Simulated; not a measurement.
Input file for the program:

Input:
```yaml
crystal:
  lattice:
    - [1.857745341, 1.0725697727, 7.8214024408]
    - [-1.857745341, 1.0725697727, 7.8214024408]
    - [0.0, -2.1451395454, 7.8214024408]
  atoms:
    - { symbol: Ga, position: [0.9485801193, 0.9485801193, 0.9485801193] }
    - { symbol: Ga, position: [0.0510530302, 0.0510530302, 0.0510530302] }
    - { symbol: Se, position: [0.2325091045, 0.2325091045, 0.2325091045] }
    - { symbol: Se, position: [0.433870746, 0.433870746, 0.433870746] }
kpoints:
  mp_grid: { grid: [9, 9, 9] }
basis: { xc_grid: 2 }
hamiltonian:
  xc: lda
  pseudopotentials: { paw: { folder: ./paw }, kind: paw }
scf:
  occupations: { method: gaussian, width: 0.01 }
relax:
  f_tol: 0.002
  max_steps: 60
  cell: { stress_tol: 0.008 }
output: { eigenvalues: true }
```

Output (shortened):

```
basis.fft_grid_basis auto: the FFT boxes are laid along the combinations [[1, 0, -1], [0, 1, -1], [0, 0, 1]] of the cell's own vectors, 3.715, 3.715 and 8.110 …
Pseudopotential: Ga, paw, valence charge 13
Pseudopotential: Se, paw, valence charge 16
Functional definition: SPW92
Crystal: 4 atoms, lattice volume = 93.508 Å³
Basis set: ecut = 420 eV, 1827 PW (Γ), FFT grids on a1−a3, a2−a3, a3, exchange–correlation on 50×50×120 points (8 copies of the dense FFT grid, shifted against one another)
Bands: 35, of which v1, the nominal top of the filled ones, is band 29 counted from 1 (28 counted from 0)
Symmetry: 6 space group operations
Space group: R3m (ITA 160), of the structure as read, at distance tolerance 4.5e-5 Å
k-points: 85 of 729 (time reversal used)
SCF iter   1: F=—  HF=-18185.867142 eV  |F-HF|=—  |Δ(HF+E_count)|=         —  Δρ=6.68e-2  dr2=1.60e1  ethr=3.10e-3  ⟨swp⟩=6.2  Hψ=11637  notcnv=0
preconditioner: auto → Resta (q_TF=auto, 2.520 Å⁻¹)
SCF iter   2: F=—  HF=-18182.966930 eV  |F-HF|=—  |Δ(HF+E_count)|=    2.90e0  Δρ=2.48e-2  dr2=4.10e-1  ethr=3.10e-3  ⟨swp⟩=4.8  Hψ=6490  notcnv=0  defer=97
SCF iter   3: F=—  HF=-18182.745366 eV  |F-HF|=—  |Δ(HF+E_count)|=   2.22e-1  Δρ=1.54e-2  dr2=1.54e-1  ethr=7.06e-4  ⟨swp⟩=2.0  Hψ=5654  notcnv=0  defer=97
SCF iter   4: F=—  HF=-18182.703315 eV  |F-HF|=—  |Δ(HF+E_count)|=   4.21e-2  Δρ=4.71e-3  dr2=2.54e-2  ethr=2.66e-4  ⟨swp⟩=2.1  Hψ=4922  notcnv=0  defer=97
SCF iter   5: F=—  HF=-18182.683644 eV  |F-HF|=—  |Δ(HF+E_count)|=   1.97e-2  Δρ=1.46e-3  dr2=3.19e-3  ethr=4.39e-5  ⟨swp⟩=2.2  Hψ=4930  notcnv=0  defer=97
SCF iter   6: F=—  HF=-18182.683484 eV  |F-HF|=—  |Δ(HF+E_count)|=   1.60e-4  Δρ=6.19e-4  dr2=2.90e-4  ethr=5.50e-6  ⟨swp⟩=2.1  Hψ=5786  notcnv=0  defer=97
SCF iter   7: F=—  HF=-18182.683408 eV  |F-HF|=—  |Δ(HF+E_count)|=   7.55e-5  Δρ=1.20e-4  dr2=2.57e-5  ethr=5.00e-7  ⟨swp⟩=2.0  Hψ=5469  notcnv=0  defer=97
SCF iter   8: F=—  HF=-18182.683416 eV  |F-HF|=—  |Δ(HF+E_count)|=   7.58e-6  Δρ=3.53e-5  dr2=1.92e-6  ethr=4.42e-8  ⟨swp⟩=2.0  Hψ=4348  notcnv=0  defer=97
SCF iter  10: F=-18182.683416 eV  HF=-18182.683416 eV  |F-HF|=5.92e-8  |Δ(HF+E_count)|=   2.04e-8  Δρ=5.60e-6  dr2=2.27e-8  ethr=1.72e-10  ⟨swp⟩=11.7  Hψ=14486  notcnv=0
SCF 1 converged in 10 iterations: F = -18182.683416 eV  dr2 = 2.27e-8
relax step   1: F+E_penalty+E_count = -18182.68341630 eV  Δ(F+E_penalty+E_count) = +0.000e0 eV  max|allowed force component| = 1.254e-3 eV/Å  Δτ_max = 0.0000 Å  P = -0.037 GPa  Ω = 93.508 Å³  (10 SCF iters, dr2 threshold 1.00e-7 eV, accepted)
Crystal: 4 atoms, lattice volume = 93.348 Å³
iter 1 solved again at ethr=2.44e-7 eV; its pass at ethr=3.10e-3 eV (dr2=1.42e-4 eV) is discarded
SCF iter   1: F=—  HF=-18182.683477 eV  |F-HF|=—  |Δ(HF+E_count)|=         —  Δρ=3.19e-4  dr2=1.47e-4  ethr=2.44e-7  ⟨swp⟩=2.2  Hψ=12851  notcnv=0
preconditioner: auto → Resta (q_TF=auto, 2.520 Å⁻¹)
SCF iter   2: F=—  HF=-18182.683444 eV  |F-HF|=—  |Δ(HF+E_count)|=   3.36e-5  Δρ=1.35e-4  dr2=1.12e-5  ethr=2.44e-7  ⟨swp⟩=2.0  Hψ=3513  notcnv=0
SCF iter   3: F=—  HF=-18182.683440 eV  |F-HF|=—  |Δ(HF+E_count)|=   3.83e-6  Δρ=4.77e-5  dr2=1.73e-6  ethr=1.93e-8  ⟨swp⟩=2.0  Hψ=4890  notcnv=0
SCF iter   4: F=—  HF=-18182.683442 eV  |F-HF|=—  |Δ(HF+E_count)|=   2.13e-6  Δρ=2.23e-5  dr2=3.37e-7  ethr=2.99e-9  ⟨swp⟩=2.0  Hψ=4872  notcnv=0
SCF iter   5: F=—  HF=-18182.683442 eV  |F-HF|=—  |Δ(HF+E_count)|=   2.29e-8  Δρ=8.41e-6  dr2=5.16e-8  ethr=5.81e-10  ⟨swp⟩=2.0  Hψ=4590  notcnv=0
SCF iter   6: F=-18182.683442 eV  HF=-18182.683442 eV  |F-HF|=7.93e-10  |Δ(HF+E_count)|=   1.21e-8  Δρ=1.66e-6  dr2=3.49e-9  ethr=8.02e-12  ⟨swp⟩=3.7  Hψ=13158  notcnv=0
SCF 2 converged in 6 iterations: F = -18182.683442 eV  dr2 = 3.49e-9
relax step   2: F+E_penalty+E_count = -18182.68344207 eV  Δ(F+E_penalty+E_count) = -2.578e-5 eV  max|allowed force component| = 6.215e-3 eV/Å  Δτ_max = 0.0031 Å  P = +0.001 GPa  Ω = 93.348 Å³  energy of the carried Pulay correction = +2.120e-5 eV  (6 SCF …
Crystal: 4 atoms, lattice volume = 93.404 Å³
iter 1 solved again at ethr=4.14e-8 eV; its pass at ethr=3.10e-3 eV (dr2=2.40e-5 eV) is discarded
SCF iter   1: F=—  HF=-18182.683448 eV  |F-HF|=—  |Δ(HF+E_count)|=         —  Δρ=1.40e-4  dr2=2.46e-5  ethr=4.14e-8  ⟨swp⟩=2.2  Hψ=12650  notcnv=0
preconditioner: auto → Resta (q_TF=auto, 2.520 Å⁻¹)
SCF iter   2: F=—  HF=-18182.683442 eV  |F-HF|=—  |Δ(HF+E_count)|=   6.16e-6  Δρ=5.88e-5  dr2=2.19e-6  ethr=4.14e-8  ⟨swp⟩=2.0  Hψ=3363  notcnv=0
SCF iter   3: F=—  HF=-18182.683443 eV  |F-HF|=—  |Δ(HF+E_count)|=   4.59e-7  Δρ=1.93e-5  dr2=2.86e-7  ethr=3.78e-9  ⟨swp⟩=2.0  Hψ=5100  notcnv=0
SCF iter   4: F=—  HF=-18182.683443 eV  |F-HF|=—  |Δ(HF+E_count)|=   3.42e-8  Δρ=9.66e-6  dr2=5.98e-8  ethr=4.93e-10  ⟨swp⟩=2.0  Hψ=4760  notcnv=0
SCF iter   5: F=—  HF=-18182.683443 eV  |F-HF|=—  |Δ(HF+E_count)|=   4.07e-9  Δρ=3.54e-6  dr2=8.85e-9  ethr=1.03e-10  ⟨swp⟩=2.0  Hψ=4590  notcnv=0
SCF iter   6: F=-18182.683443 eV  HF=-18182.683443 eV  |F-HF|=9.46e-11  |Δ(HF+E_count)|=   3.29e-9  Δρ=6.77e-7  dr2=6.38e-10  ethr=4.16e-12  ⟨swp⟩=4.7  Hψ=10983  notcnv=0
SCF 3 converged in 6 iterations: F = -18182.683443 eV  dr2 = 6.38e-10
relax step   3: F+E_penalty+E_count = -18182.68344280 eV  Δ(F+E_penalty+E_count) = -7.334e-7 eV  max|allowed force component| = 9.420e-4 eV/Å  Δτ_max = 0.0014 Å  P = -0.004 GPa  Ω = 93.404 Å³  energy of the carried Pulay correction = +1.374e-5 eV  (6 SCF …
Crystal: 4 atoms, lattice volume = 93.400 Å³
iter 1 solved again at ethr=5.27e-11 eV; its pass at ethr=3.10e-3 eV (dr2=3.06e-8 eV) is discarded
SCF iter   1: F=—  HF=-18182.683444 eV  |F-HF|=—  |Δ(HF+E_count)|=         —  Δρ=7.23e-6  dr2=3.12e-8  ethr=5.27e-11  ⟨swp⟩=2.3  Hψ=13790  notcnv=0
preconditioner: auto → Resta (q_TF=auto, 2.520 Å⁻¹)
SCF iter   2: F=—  HF=-18182.683444 eV  |F-HF|=—  |Δ(HF+E_count)|=   7.36e-9  Δρ=3.72e-6  dr2=6.71e-9  ethr=5.27e-11  ⟨swp⟩=2.0  Hψ=3195  notcnv=0
SCF iter   3: F=—  HF=-18182.683444 eV  |F-HF|=—  |Δ(HF+E_count)|=   1.67e-9  Δρ=9.42e-7  dr2=1.14e-9  ethr=1.16e-11  ⟨swp⟩=2.0  Hψ=4590  notcnv=0
SCF iter   4: F=-18182.683444 eV  HF=-18182.683444 eV  |F-HF|=5.09e-11  |Δ(HF+E_count)|=  5.17e-10  Δρ=3.19e-7  dr2=9.88e-11  ethr=1.00e-12  ⟨swp⟩=3.0  Hψ=12831  notcnv=0
SCF 4 converged in 4 iterations: F = -18182.683444 eV  dr2 = 9.88e-11
relax step   4: F+E_penalty+E_count = -18182.68344353 eV  Δ(F+E_penalty+E_count) = -7.239e-7 eV  max|allowed force component| = 1.505e-4 eV/Å  Δτ_max = 0.0000 Å  P = -0.001 GPa  Ω = 93.400 Å³  energy of the carried Pulay correction = +1.428e-5 eV  (4 SCF …
Crystal: 4 atoms, lattice volume = 93.400 Å³
iter 1 solved again at ethr=3.82e-7 eV; its pass at ethr=3.10e-3 eV (dr2=2.21e-4 eV) is discarded
SCF iter   1: F=—  HF=-18182.683429 eV  |F-HF|=—  |Δ(HF+E_count)|=         —  Δρ=1.77e-6  dr2=1.33e-9  ethr=3.82e-7  ⟨swp⟩=3.0  Hψ=18230  notcnv=0
preconditioner: auto → Resta (q_TF=auto, 2.520 Å⁻¹)
SCF iter   2: F=—  HF=-18182.683429 eV  |F-HF|=—  |Δ(HF+E_count)|=   7.00e-7  Δρ=1.23e-6  dr2=6.68e-10  ethr=2.30e-12  ⟨swp⟩=3.3  Hψ=7913  notcnv=0
SCF iter   3: F=—  HF=-18182.683429 eV  |F-HF|=—  |Δ(HF+E_count)|=  3.38e-10  Δρ=4.28e-7  dr2=7.38e-11  ethr=1.15e-12  ⟨swp⟩=2.0  Hψ=4474  notcnv=0
SCF iter   4: F=—  HF=-18182.683429 eV  |F-HF|=—  |Δ(HF+E_count)|=  2.55e-11  Δρ=1.77e-7  dr2=1.49e-11  ethr=1.00e-12  ⟨swp⟩=1.0  Hψ=2975  notcnv=0
SCF iter   5: F=—  HF=-18182.683429 eV  |F-HF|=—  |Δ(HF+E_count)|=  3.64e-12  Δρ=3.17e-8  dr2=1.38e-12  ethr=1.00e-12  ⟨swp⟩=1.0  Hψ=2975  notcnv=0
SCF iter   6: F=-18182.683429 eV  HF=-18182.683429 eV  |F-HF|=7.28e-12  |Δ(HF+E_count)|=  3.64e-12  Δρ=1.37e-8  dr2=2.47e-13  ethr=1.00e-12  ⟨swp⟩=5.0  Hψ=12340  notcnv=0
SCF 5 converged in 6 iterations: F = -18182.683429 eV  dr2 = 2.47e-13
relax step   5: F+E_penalty+E_count = -18182.68342927 eV  Δ(F+E_penalty+E_count) = +1.426e-5 eV  max|allowed force component| = 1.503e-4 eV/Å  Δτ_max = 0.0000 Å  P = -0.001 GPa  Ω = 93.400 Å³  stress off target by 3.01e-3 GPa  SCF on the basis re-selected at …
basis re-selected at this cell: Δ(F+E_penalty+E_count) = +1.426e-5 eV, ΔP = +0.000 GPa vs the last step
the relaxation is at rest under the 6 symmetry operations that the run kept from its start: a minimum is not shown …
SCF converged after 6 iterations
Stability not checked: this state was not tested for a lower state beside it, because too few of the mixer's solves of this state at the end of the SCF gave a …
Free energy (F): -18182.683429 eV
Harris-Foulkes:  -18182.683429 eV  (|F-HF|=7.28e-12)
Internal energy: -18182.683429 eV  (E = F + TS)
E sigma→0 (E₀):  -18182.683429 eV
Fermi energy:    7.952987 eV
--- Per-component energies (eV) ---
  E_band       = -936.598526
  E_kinetic    = 447.978479
  E_local      = -8634.674517  (includes V_loc(G=0)·N_el)
  E_nonlocal   = -884.653949
  E_hartree    = 4817.521638
  E_xc         = -296.426410
  E_vxc        = -294.893416  (∫ρ·V_xc dr)
  E_paw        = -7920.807663  (= ΣΔE_a)
  E_vpaw       = -1205.397177  (= ΣTr[D̂ρ^β])
  E_aug_tail   = -0.001220  (compensation charges beyond the density's cutoff)
  E_ewald      = -5719.511469
  E_core_change = 7.891683  (= ΣΔE_core)
  E_smearing   =  0.000000  (= −TS)
  E_closure    = 0.000000  (closes the sum)
  Σ components = -18182.683429   (vs F -18182.683429, Δ=0.00e0)
  [band-id]    e_kinetic+e_local+e_nonlocal+2·e_hartree+e_vxc+e_vpaw+e_augmentation_tail = -936.598526   (vs E_band -936.598526, Δ=8.55e-7)
--- Forces (eV/Å), atoms counted from 1 ---
  atom   1  Ga     0.00000000     0.00000000     0.00008093
  atom   2  Ga     0.00000000     0.00000000    -0.00013014
  atom   3  Se     0.00000000     0.00000000     0.00015025
  atom   4  Se     0.00000000     0.00000000    -0.00010105
  max |Σ_I F_I| component: 4.62e-9 eV/Å
--- Stress (GPa, compression-positive) ---
       -0.000387       0.000000       0.000000
        0.000000      -0.000387       0.000000
        0.000000       0.000000      -0.003012
  P = ⅓ Tr σ = -0.0013 GPa (-0.013 kbar)
--- Band table (eV; the first three rows and the last of 85) ---
  k-point 0: bands = ["-40.5262", "-40.5262", "-40.5228", "-40.5228", "-40.4876", "-40.4876", "-40.4827", "-40.4827", "-40.4736", "-40.4684", "-7.8934", "-7.7481", "-7.7481", "-7.6785", "-7.6785", "-7.6768", "-7.6768", "-7.5296", "-7.5113", "-7.5113", …
  k-point 1: bands = ["-40.5262", "-40.5261", "-40.5228", "-40.5227", "-40.4876", "-40.4876", "-40.4828", "-40.4828", "-40.4736", "-40.4683", "-7.8957", "-7.7926", "-7.7468", "-7.7222", "-7.6812", "-7.6745", "-7.6711", "-7.5482", "-7.5123", "-7.4701", …
  k-point 2: bands = ["-40.5262", "-40.5259", "-40.5228", "-40.5225", "-40.4877", "-40.4876", "-40.4829", "-40.4828", "-40.4734", "-40.4682", "-7.9183", "-7.8427", "-7.7994", "-7.7449", "-7.6881", "-7.6628", "-7.6565", "-7.5582", "-7.5148", "-7.4292", …
  k-point 84: bands = ["-40.5262", "-40.5261", "-40.5228", "-40.5227", "-40.4876", "-40.4876", "-40.4828", "-40.4828", "-40.4736", "-40.4683", "-7.8932", "-7.7847", "-7.7469", "-7.7338", "-7.6811", "-7.6745", "-7.6710", "-7.5564", "-7.5122", "-7.4718", …
--- Relaxed structure (4 steps of the walk, 4 accepted, 1 SCFs on fresh bases) ---
  F+E_penalty+E_count = -18182.68342927 eV   max|allowed force component| = 1.503e-4 eV/Å   (the final SCF, on the basis selected at the relaxed cell)
  cell:  # Å, volume = 93.3998 Å³
    - [1.857194897857778, 1.0722519742157879, 7.817000919608163]
    - [-1.857194897857778, 1.0722519742157879, 7.817000919608163]
    - [0.0, -2.1445039484315758, 7.817000919608163]
  atoms:
    - { symbol: Ga, position: [0.9485561574930096, 0.9485561574930096, 0.9485561574930096] }
    - { symbol: Ga, position: [0.051075064317032154, 0.051075064317032154, 0.051075064317032154] }
    - { symbol: Se, position: [0.23243821805058723, 0.23243821805058723, 0.23243821805058723] }
    - { symbol: Se, position: [0.43394356013937074, 0.43394356013937074, 0.43394356013937074] }
```

Cost: very roughly 60 core-seconds on shared cores.

The first step of the workflow began from a Materials Project structure, measured or hypothetical; the Crystallography Open Database copy checked does not list it. It is the rhombohedral (γ) stacking of GaSe's layers, one of several stackings known at ambient conditions. Symmetry was held in the LDA relaxation; its stability against distortions is not shown here. A crystal of weakly bound layers computed without a dispersion correction: the cell and the soft elastic constants depend strongly on that. Spin–orbit coupling is left out wherever it is not named.

Potentials: the earlier of the program's two PAW sets. The files were generated under PBE; for other functionals the program regenerates the frozen cores, and for LDA and PBEsol the local potential too.

The program is a plane-wave DFT code.
